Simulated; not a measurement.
Values for one crystal, relaxed and computed with DFT-r²SCAN with PAW potentials; other levels are named.

```yaml
volume_per_atom: 28.68 Å³
electronic_character: no gap, with almost no states at the Fermi level (zero-gap or semimetallic)
Density of states at the Fermi level: 0.00 states/eV per atom (mean over ±0.08 eV)
Pressure derivative B′: 4.6
Bulk modulus (Birch–Murnaghan fit): 54.2 GPa
```

Problem. Which of these materials gives this?
(A) InP, NiAs type
(B) InSb, zinc blende
(C) GaPt3N, anti-perovskite
(D) InGaSbAs, Pmm2 (In on 1a, As on 1b, Ga on 1d, Sb on 1c)

Solution. D, InGaSbAs, Pmm2 (In on 1a, As on 1b, Ga on 1d, Sb on 1c)

The start of the workflow was typed in or built on a structure type; neither database checked (COD, Materials Project) lists it. Its standing as an ambient phase is unchecked. The cell was relaxed with r²SCAN under the symmetry of its start; whether a distortion lowers the energy is not shown. Spin–orbit coupling is left out wherever it is not named.

Potentials: the earlier of the program's two PAW sets. The files were generated under PBE; for other functionals the program regenerates the frozen cores, and for LDA and PBEsol the local potential too.
